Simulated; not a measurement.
Unnamed-code input:

Unnamed-code input:
```yaml
crystal:
  lattice:
    - [-1.9807609545, 1.9807609545, 14.0267649173]
    - [1.9807609545, -1.9807609545, 14.0267649173]
    - [1.9807609545, 1.9807609545, -14.0267649173]
  atoms:
    - { symbol: Si, position: [0.9043724627, 0.9043724627, 0.0] }
    - { symbol: Si, position: [0.4520878557, 0.9520878557, 0.5] }
    - { symbol: Si, position: [0.5, 0.5, 0.0] }
    - { symbol: Si, position: [0.0479121443, 0.5479121443, 0.5] }
    - { symbol: Si, position: [0.0956275373, 0.0956275373, 0.0] }
    - { symbol: Ge, position: [0.645527518, 0.145527518, 0.5] }
    - { symbol: Ge, position: [0.6978575274, 0.6978575274, 0.0] }
    - { symbol: Ge, position: [0.25, 0.75, 0.5] }
    - { symbol: Ge, position: [0.3021424726, 0.3021424726, 0.0] }
    - { symbol: Ge, position: [0.854472482, 0.354472482, 0.5] }
kpoints:
  mp_grid: { grid: [10, 10, 10] }
basis: { xc_grid: 2 }
hamiltonian:
  xc: pbe
  pseudopotentials: { paw: { folder: ./paw }, kind: paw }
scf:
  occupations: { method: gaussian, width: 0.01 }
relax:
  f_tol: 0.01
  max_steps: 60
  cell: { stress_tol: 0.008 }
output: { eigenvalues: true }
```

Output (shortened):

```
Relaxation: its limit of steps is 60 (relax.max_steps)
basis.fft_grid_basis auto: the FFT boxes are laid along the combinations [[1, 0, 1], [0, 1, 1], [0, 0, 1]] of the cell's own vectors, 3.962, 3.962 and 14.304 Å …
Pseudopotentials: kind: paw
Pseudopotential: Si, paw, valence charge 4
Pseudopotential: Ge, paw, valence charge 14
Functional definition: PBE
Crystal: 10 atoms, lattice volume = 220.131 Å³
Basis set: ecut = 420 eV, 4307 PW (Γ), FFT grids on a1+a3, a2+a3, a3, exchange–correlation on 54×54×192 points (8 copies of the dense FFT grid, shifted against one another)
Bands: 55, of which v1, the nominal top of the filled ones, is band 45 counted from 1 (44 counted from 0)
Symmetry: 8 space group operations
Space group: I-4m2 (ITA 119), of the structure as read, at distance tolerance 6.0e-5 Å
k-points: 102 of 1000 (time reversal used)
Initial density: superposition of atomic densities (chi_scale 0.1, normalization cell, long waves kept (reshape's long-wave potential 0.66 eV rms))
Initial wavefunctions: pseudopotential atomic-orbital guess
Eigensolver: davidson
Functional: x = pbe(κ = 0.804, μ = 0.2195149727645171), c = pbe(β = 0.06672455060314922)
all-band conjugate gradients solve this SCF's bands
SCF 1 converged in 9 iterations: F = -24653.849629 eV  dr2 = 6.28e-8
relax step   1: F+E_penalty+E_count = -24653.84962904 eV  Δ(F+E_penalty+E_count) = +0.000e0 eV  max|allowed force component| = 9.380e-3 eV/Å  Δτ_max = 0.0000 Å  P = +0.023 GPa  Ω = 220.131 Å³  (9 SCF iters, dr2 threshold 1.00e-7 eV, accepted)
density extrapolation: transplant  |δρ|_rms = 3.725e-2 e/Å³  SAD shift = 9.208e-3 e/Å³
Crystal: 10 atoms, lattice volume = 220.202 Å³
Initial density: handed on by an earlier stage of this run
Initial wavefunctions: those handed on with the density
SCF 2 converged in 6 iterations: F = -24653.849646 eV  dr2 = 5.72e-10
relax step   2: F+E_penalty+E_count = -24653.84964559 eV  Δ(F+E_penalty+E_count) = -1.655e-5 eV  max|allowed force component| = 2.458e-3 eV/Å  Δτ_max = 0.0022 Å  P = +0.001 GPa  Ω = 220.202 Å³  energy of the carried Pulay correction = -6.934e-6 eV  (6 SCF …
density extrapolation: transplant  |δρ|_rms = 3.723e-2 e/Å³  SAD shift = 2.165e-3 e/Å³
Crystal: 10 atoms, lattice volume = 220.199 Å³
SCF 3 converged in 6 iterations: F = -24653.849649 eV  dr2 = 5.37e-11
relax step   3: F+E_penalty+E_count = -24653.84964898 eV  Δ(F+E_penalty+E_count) = -3.391e-6 eV  max|allowed force component| = 1.581e-4 eV/Å  Δτ_max = 0.0005 Å  P = +0.002 GPa  Ω = 220.199 Å³  energy of the carried Pulay correction = -6.700e-6 eV  (6 SCF …
Crystal: 10 atoms, lattice volume = 220.199 Å³
Initial wavefunctions: pseudopotential atomic-orbital guess (no wavefunctions were taken with the density)
SCF 4 converged in 8 iterations: F = -24653.849656 eV  dr2 = 1.16e-12
relax step   4: F+E_penalty+E_count = -24653.84965569 eV  Δ(F+E_penalty+E_count) = -6.708e-6 eV  max|allowed force component| = 1.580e-4 eV/Å  Δτ_max = 0.0000 Å  P = +0.002 GPa  Ω = 220.199 Å³  stress off target by 2.47e-3 GPa  SCF on the basis re-selected at …
SCF converged after 8 iterations
Free energy (F): -24653.849656 eV
Harris-Foulkes:  -24653.849656 eV  (|F-HF|=7.28e-12)
Internal energy: -24653.849656 eV  (E = F + TS)
E sigma→0 (E₀):  -24653.849656 eV
Fermi energy:    7.303036 eV
--- Per-component energies (eV) ---
  E_band       = -792.006684
  E_kinetic    = 662.634702
  E_local      = -18940.850410  (includes V_loc(G=0)·N_el)
  E_nonlocal   = 1201.152504
  E_hartree    = 9155.774281
  E_xc         = -638.084301
  E_vxc        = -561.044198  (∫ρ·V_xc dr)
  E_paw        = -12624.261481  (= ΣΔE_a)
  E_vpaw       = -1465.448076  (= ΣTr[D̂ρ^β])
  E_aug_tail   = 0.000268  (compensation charges beyond the density's cutoff)
  E_ewald      = -3470.215218
  E_smearing   =  0.000000  (= −TS)
  E_closure    =  0.000000  (closes the sum)
  Σ components = -24653.849656   (vs F -24653.849656, Δ=0.00e0)
--- Forces (eV/Å), atoms counted from 1 ---
  atom   1  Si     0.00000000     0.00000000    -0.00015456
  atom   2  Si     0.00000000     0.00000000    -0.00015800
  atom   3  Si     0.00000000     0.00000000     0.00000000
  atom   4  Si     0.00000000     0.00000000     0.00015800
  atom   5  Si     0.00000000     0.00000000     0.00015456
  atom   6  Ge     0.00000000     0.00000000     0.00014467
  atom   7  Ge     0.00000000     0.00000000     0.00006830
  atom   8  Ge     0.00000000     0.00000000     0.00000000
  atom   9  Ge     0.00000000     0.00000000    -0.00006830
  atom  10  Ge     0.00000000     0.00000000    -0.00014467
  max |Σ_I F_I| component: 2.78e-17 eV/Å
--- Stress (GPa, compression-positive) ---
        0.002468       0.000000       0.000000
        0.000000       0.002468       0.000000
        0.000000       0.000000       0.000357
  P = ⅓ Tr σ = 0.0018 GPa (0.018 kbar)
  The stress holds the Pulay correction. Without it, at fixed plane waves, as pw.x and ABINIT print it: P = -0.0144 GPa
  The stress includes an estimate of the error left by incomplete SCF convergence (largest component  0.0000 GPa; it does not cover the PAW one-centre terms).
--- Band table (eV; the first three rows and the last of 102) ---
  k-point 0: bands = ["-17.4604", "-17.4604", "-17.4384", "-17.4384", "-17.4254", "-17.4162", "-17.3782", "-17.3661", "-17.3590", "-17.3314", "-17.2916", "-17.2827", "-17.2765", "-17.2765", "-17.2707", "-17.2301", "-17.2244", "-17.2152", "-17.1977", …
  k-point 1: bands = ["-17.4639", "-17.4636", "-17.4418", "-17.4396", "-17.4203", "-17.4063", "-17.3739", "-17.3610", "-17.3542", "-17.3323", "-17.2905", "-17.2817", "-17.2774", "-17.2761", "-17.2707", "-17.2308", "-17.2251", "-17.2190", "-17.2063", …
  k-point 2: bands = ["-17.4684", "-17.4678", "-17.4472", "-17.4390", "-17.4165", "-17.3851", "-17.3638", "-17.3451", "-17.3443", "-17.3343", "-17.2857", "-17.2819", "-17.2807", "-17.2747", "-17.2712", "-17.2363", "-17.2299", "-17.2278", "-17.2233", …
  k-point 101: bands = ["-17.4604", "-17.4604", "-17.4384", "-17.4384", "-17.4254", "-17.4162", "-17.3782", "-17.3661", "-17.3590", "-17.3314", "-17.2916", "-17.2827", "-17.2765", "-17.2765", "-17.2707", "-17.2301", "-17.2244", "-17.2152", "-17.1977", …
  band table: 55 of 55 bands, residual norms ≤ 1.0e-3 eV
--- Relaxed structure (3 steps of the walk, 3 accepted, 1 SCFs on fresh bases) ---
  F+E_penalty+E_count = -24653.84965569 eV   max|allowed force component| = 1.580e-4 eV/Å   (the final SCF, on the basis selected at the relaxed cell)
to start a new deck from the relaxed geometry:
  cell:  # Å, volume = 220.1988 Å³
    - [-1.981077828847822, 1.981077828847822, 14.026581851307807]
    - [1.981077828847822, -1.981077828847822, 14.026581851307807]
    - [1.981077828847822, 1.981077828847822, -14.026581851307807]
  atoms:
    - { symbol: Si, position: [0.9044180039325664, 0.9044180039325664, 0.0] }
    - { symbol: Si, position: [0.452104206099207, 0.9521042060992069, 0.5] }
    - { symbol: Si, position: [0.5, 0.5, 0.0] }
    - { symbol: Si, position: [0.04789579390079302, 0.547895793900793, 0.49999999999999994] }
    - { symbol: Si, position: [0.09558199606743362, 0.09558199606743362, 0.0] }
    - { symbol: Ge, position: [0.6454659279134338, 0.1454659279134338, 0.5] }
    - { symbol: Ge, position: [0.6978255726396599, 0.6978255726396599, 0.0] }
    - { symbol: Ge, position: [0.25, 0.75, 0.5] }
    - { symbol: Ge, position: [0.3021744273603401, 0.3021744273603401, 0.0] }
    - { symbol: Ge, position: [0.8545340720865662, 0.3545340720865662, 0.5] }
```

Cost: very roughly 10 core-minutes on shared cores.

The start of the workflow was typed in or built on a structure type; neither database checked (COD, Materials Project) lists it. Its standing as an ambient phase is unchecked. Symmetry was held in the PBE relaxation; whether a distortion lowers the energy is not shown. Scalar-relativistic: spin–orbit coupling is off unless named, which matters more the heavier the elements.

Potentials: the earlier of the program's two PAW sets.

The unnamed code is a plane-wave DFT program.
